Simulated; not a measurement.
Unnamed-code input:

Unnamed-code input:
```yaml
crystal:
  lattice:
    - [0.0, 2.1849002977, 2.1849002977]
    - [2.1849002977, 0.0, 2.1849002977]
    - [2.1849002977, 2.1849002977, 0.0]
  atoms:
    - { symbol: Al, position: [0.0, 0.0, 0.0] }
    - { symbol: N, position: [0.75, 0.75, 0.75] }
kpoints:
  mp_grid: { grid: [11, 11, 11] }
hamiltonian:
  xc: r2scan
  pseudopotentials: { kind: paw }
scf:
  occupations: { method: gaussian, width: 0.01 }
relax:
  f_tol: 0.01
  max_steps: 60
  cell: { stress_tol: 0.03 }
output: { eigenvalues: true }
```

Output (shortened):

```
Relaxation: its limit of steps is 60 (relax.max_steps)
Pseudopotentials: kind: paw
Pseudopotential: Al, paw, valence charge 3
Pseudopotential: N, paw, valence charge 5
Functional definition: r2SCAN
Crystal: 2 atoms, lattice volume = 20.861 Å³
Basis set: ecut = 500 eV, 531 PW (Γ), exchange–correlation on 96×96×96 points (64 copies of the dense FFT grid, shifted against one another)
Bands: 8, of which v1, the nominal top of the filled ones, is band 4 counted from 1 (3 counted from 0)
Symmetry: 24 space group operations
Space group: F-43m (ITA 216), of the structure as read, at distance tolerance 2.8e-5 Å
k-points: 56 of 1331 (time reversal used)
PAW frozen core: Al, regenerated for the run's functional
PAW frozen core: N, regenerated for the run's functional
Initial wavefunctions: pseudopotential atomic-orbital guess
Eigensolver: davidson
Functional: x = r2scan, c = r2scan; τ floored in thin density (d = 2e-4 eV/Å³)
SCF iter   1: F=—  HF=-928.366873 eV  |F-HF|=—  |Δ(HF+E_count)|=         —  Δρ=6.94e-3  dr2=1.09e-2  dr2_τ=1.56e-1  ethr=1.77e-3  ⟨swp⟩=5.2  Hψ=3388  notcnv=0
all-band conjugate gradients solve this SCF's bands
preconditioner: auto → none
SCF iter   2: F=—  HF=-928.437419 eV  |F-HF|=—  |Δ(HF+E_count)|=   7.05e-2  Δρ=4.60e-3  dr2=1.93e-3  dr2_τ=2.04e-4  ethr=1.36e-4  ⟨swp⟩=2.9  Hψ=1403  notcnv=0
SCF iter   3: F=—  HF=-928.437221 eV  |F-HF|=—  |Δ(HF+E_count)|=   1.99e-4  Δρ=1.06e-3  dr2=1.55e-4  dr2_τ=3.65e-5  ethr=2.41e-5  ⟨swp⟩=2.0  Hψ=672  notcnv=0
SCF iter   4: F=—  HF=-928.437197 eV  |F-HF|=—  |Δ(HF+E_count)|=   2.37e-5  Δρ=2.15e-4  dr2=1.05e-5  dr2_τ=5.78e-7  ethr=1.93e-6  ⟨swp⟩=2.9  Hψ=886  notcnv=0
SCF iter   5: F=—  HF=-928.437195 eV  |F-HF|=—  |Δ(HF+E_count)|=   1.99e-6  Δρ=4.57e-5  dr2=5.02e-7  dr2_τ=4.15e-8  ethr=1.32e-7  ⟨swp⟩=2.6  Hψ=652  notcnv=0
SCF iter   6: F=-928.437195 eV  HF=-928.437195 eV  |F-HF|=2.61e-8  |Δ(HF+E_count)|=   2.46e-8  Δρ=1.58e-5  dr2=6.11e-8  dr2_τ=1.07e-9  ethr=1.25e-9  ⟨swp⟩=5.0  Hψ=2290  notcnv=0
SCF 1 converged in 6 iterations: F = -928.437195 eV  dr2 = 6.11e-8
relax step   1: F+E_penalty+E_count = -928.43719481 eV  Δ(F+E_penalty+E_count) = +0.000e0 eV  max|allowed force component| = 2.313e-16 eV/Å  Δτ_max = 0.0000 Å  P = -0.002 GPa  Ω = 20.861 Å³  (6 SCF iters, dr2 threshold 1.00e-7 eV, accepted)
Crystal: 2 atoms, lattice volume = 20.861 Å³
Initial density: handed on by an earlier stage of this run
Initial wavefunctions: pseudopotential atomic-orbital guess (no wavefunctions were taken with the density)
iter 1 solved again at ethr=3.28e-8 eV; its pass at ethr=3.10e-3 eV (dr2=2.62e-6 eV) is discarded
SCF iter   1: F=—  HF=-928.437195 eV  |F-HF|=—  |Δ(HF+E_count)|=         —  Δρ=1.58e-5  dr2=6.10e-8  dr2_τ=1.06e-9  ethr=3.28e-8  ⟨swp⟩=3.0  Hψ=4749  notcnv=0
preconditioner: auto → none
SCF iter   2: F=—  HF=-928.437195 eV  |F-HF|=—  |Δ(HF+E_count)|=   3.06e-7  Δρ=8.59e-6  dr2=6.66e-9  dr2_τ=2.34e-9  ethr=7.63e-10  ⟨swp⟩=2.6  Hψ=652  notcnv=0
SCF iter   3: F=—  HF=-928.437195 eV  |F-HF|=—  |Δ(HF+E_count)|=   1.10e-9  Δρ=3.42e-6  dr2=1.30e-9  dr2_τ=1.26e-10  ethr=8.33e-11  ⟨swp⟩=2.1  Hψ=662  notcnv=0
SCF iter   4: F=—  HF=-928.437195 eV  |F-HF|=—  |Δ(HF+E_count)|=  8.48e-10  Δρ=9.85e-7  dr2=9.27e-11  dr2_τ=5.90e-12  ethr=1.62e-11  ⟨swp⟩=2.0  Hψ=672  notcnv=0
SCF iter   5: F=-928.437195 eV  HF=-928.437195 eV  |F-HF|=2.16e-12  |Δ(HF+E_count)|=  7.81e-11  Δρ=1.37e-7  dr2=1.82e-12  dr2_τ=1.17e-13  ethr=1.00e-12  ⟨swp⟩=3.0  Hψ=1793  notcnv=0
SCF 2 converged in 5 iterations: F = -928.437195 eV  dr2 = 1.82e-12
relax step   2: F+E_penalty+E_count = -928.43719483 eV  Δ(F+E_penalty+E_count) = -2.289e-8 eV  max|allowed force component| = 1.943e-16 eV/Å  Δτ_max = 0.0000 Å  P = -0.001 GPa  Ω = 20.861 Å³  stress off target by 1.20e-3 GPa  SCF on the basis re-selected at this cell (its energy is not comparable with the rows above)  (5 SCF iters)
basis re-selected at this cell: Δ(F+E_penalty+E_count) = -2.289e-8 eV, ΔP = +0.001 GPa vs the last step
the relaxation is at rest under the 24 symmetry operations that the run kept from its start: a minimum is not shown …
SCF converged after 5 iterations
Stability not checked (too_few_readings)
Free energy (F): -928.437195 eV
Harris-Foulkes:  -928.437195 eV  (|F-HF|=2.16e-12)
Internal energy: -928.437195 eV  (E = F + TS)
E sigma→0 (E₀):  -928.437195 eV
Fermi energy:    8.724314 eV
--- Per-component energies (eV) ---
  E_band       = 11.404444
  E_kinetic    = 160.457957
  E_local      = -223.560822  (includes V_loc(G=0)·N_el)
  E_nonlocal   = 54.311255
  E_hartree    = 78.216986
  E_xc         = -98.825794
  E_vxc        = -119.109959  (∫ρ·V_xc dr)
  E_paw        = -602.466655  (= ΣΔE_a)
  E_vpaw       = -23.520554  (= ΣTr[D̂ρ^β])
  E_aug_tail   = 0.000016  (compensation charges beyond the density's cutoff)
  E_vtau       = 6.392585  (kinetic-family band-sum trace: ∫τ·v_τ [+ j·A + Jᵃ·Aᵃ] dr)
  E_ewald      = -296.480464
  E_core_change = -0.089673  (= ΣΔE_core)
  E_smearing   =  0.000000  (= −TS)
  E_closure    =  0.000000  (closes the sum)
  Σ components = -928.437195   (vs F -928.437195, Δ=0.00e0)
  [band-id]    e_kinetic+e_local+e_nonlocal+2·e_hartree+e_vxc+e_vpaw+e_augmentation_tail+e_vtau = 11.404450   (vs E_band 11.404444, Δ=5.37e-6)
--- Forces (eV/Å), atoms counted from 1 ---
  atom   1  Al     0.00000000     0.00000000     0.00000000
  atom   2  N      0.00000000     0.00000000     0.00000000
  max |Σ_I F_I| component: 2.04e-16 eV/Å
--- Stress (GPa, compression-positive) ---
       -0.001196       0.000000       0.000000
        0.000000      -0.001196       0.000000
        0.000000       0.000000      -0.001196
  P = ⅓ Tr σ = -0.0012 GPa (-0.012 kbar)
  The stress holds the Pulay correction. Without it, at fixed plane waves, as pw.x and ABINIT print it: P = -0.0415 GPa
  The stress includes an estimate of the error left by incomplete SCF convergence (largest component  0.0000 GPa …
--- Band table (eV; the first three rows and the last of 56) ---
  k-point 0: bands = ["-9.0460", "6.6908", "6.6908", "6.6908", "11.5325", "20.2119", "20.2119", "20.2119"]
  k-point 1: bands = ["-8.9250", "6.0120", "6.6473", "6.6473", "12.0961", "19.8909", "20.3336", "20.3336"]
  k-point 2: bands = ["-8.5783", "4.5779", "6.5351", "6.5351", "13.1610", "19.1854", "20.3221", "20.3221"]
  k-point 55: bands = ["-6.3951", "2.7999", "3.0914", "4.3536", "13.3850", "18.5500", "19.8267", "20.2714"]
  band table: 8 of 8 bands, residual norms ≤ 1.0e-3 eV
--- Relaxed structure (1 steps of the walk, 1 accepted, 1 SCFs on fresh bases) ---
  F+E_penalty+E_count = -928.43719483 eV   max|allowed force component| = 1.943e-16 eV/Å   (the final SCF, on the basis selected at the relaxed cell)
to start a new deck from the relaxed geometry:
  cell:  # Å, volume = 20.8605 Å³
    - [0.0, 2.1849002977, 2.1849002977]
    - [2.1849002977, 0.0, 2.1849002977]
    - [2.1849002977, 2.1849002977, 0.0]
  atoms:
    - { symbol: Al, position: [0.0, 0.0, 0.0] }
    - { symbol: N, position: [0.75, 0.75, 0.75] }
```

Cost: roughly 5 core-seconds on shared cores.

The cell was relaxed with r²SCAN under the symmetry of its start.

Potentials: the later of the program's two PAW sets.

The unnamed code is a plane-wave DFT program.
